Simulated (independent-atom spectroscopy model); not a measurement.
## X-ray reflectivity of Bi₂Se₃ / InP

Model calculation of the specular X-ray reflectivity by Parratt recursion with Névot-Croce roughness and Henke factors; no beam divergence or background; θ is the grazing angle of incidence, not 2θ. Photon energy 6930.3 eV; layers from the top.

```csv
layer,density (g/cm³),thickness (nm),roughness of its top (nm)
Bi₂Se₃,5.89,8.08,0.58
InP,4.81,substrate,0.51
```

(θ (°), log₁₀ R): (0.100, -0.03), (0.150, -0.04), (0.200, -0.06), (0.250, -0.09), (0.300, -0.14), (0.350, -0.36), (0.400, -0.79), (0.450, -1.12), (0.500, -1.41), (0.550, -1.68), (0.600, -1.94), (0.650, -2.17), (0.700, -2.38), (0.750, -2.54), (0.800, -2.66), (0.850, -2.75), (0.900, -2.83), (0.950, -2.92), (1.000, -3.02), (1.050, -3.14), (1.100, -3.27), (1.150, -3.41), (1.200, -3.56), (1.250, -3.70), (1.300, -3.82), (1.350, -3.92), (1.400, -3.98), (1.450, -4.04), (1.500, -4.08), (1.550, -4.14), (1.600, -4.21), (1.650, -4.30), (1.700, -4.41), (1.750, -4.53), (1.800, -4.67), (1.850, -4.80), (1.900, -4.92), (1.950, -5.02), (2.000, -5.09), (2.050, -5.13), (2.100, -5.17), (2.150, -5.22), (2.200, -5.27), (2.250, -5.35), (2.300, -5.45), (2.350, -5.57), (2.400, -5.70), (2.450, -5.84), (2.500, -5.99), (2.550, -6.10)

The reflectivity stays below one half from 0.35° on. Away from its ends the grid shows no minima deeper than 0.02 in log₁₀ R, and log₁₀ R is -6.1 at 2.55°.
